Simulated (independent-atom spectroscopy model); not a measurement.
## Angle-resolved photoemission from 8.6 nm IrO₂ on GaAs

Calculated: angle-resolved photoelectron peak ratio of a uniform film on a substrate, with effective attenuation lengths from TPP-2M inelastic mean free paths (nominal band gaps) corrected for elastic scattering by the single-scattering albedo, Dirac-Hartree-Slater cross sections, magic-angle geometry in the dipole approximation. Angles are from the surface normal. Film IrO₂ (10.41 g/cm³) on GaAs (5.32 g/cm³), photon energy 9251.7 eV, peaks Ir 3p3/2 (film) and As 2s (substrate).

Attenuation lengths: 6.12 nm for the film peak in the film, 6.95 nm for the substrate peak in the film and 11.0 nm in the substrate.

The ratio is R = R∞·[1 − exp(−d/(L_f cos θ))]/exp(−d/(L_s cos θ)), with L_f and L_s the first two lengths and R∞ = 2.678 the ratio of the bulk signals, which holds the third.

```tsv
emission angle (°)	film/substrate ratio
0	6.97
10	7.15
20	7.76
30	8.98
40	11.3
45	13.3
50	16.3
55	21.2
```
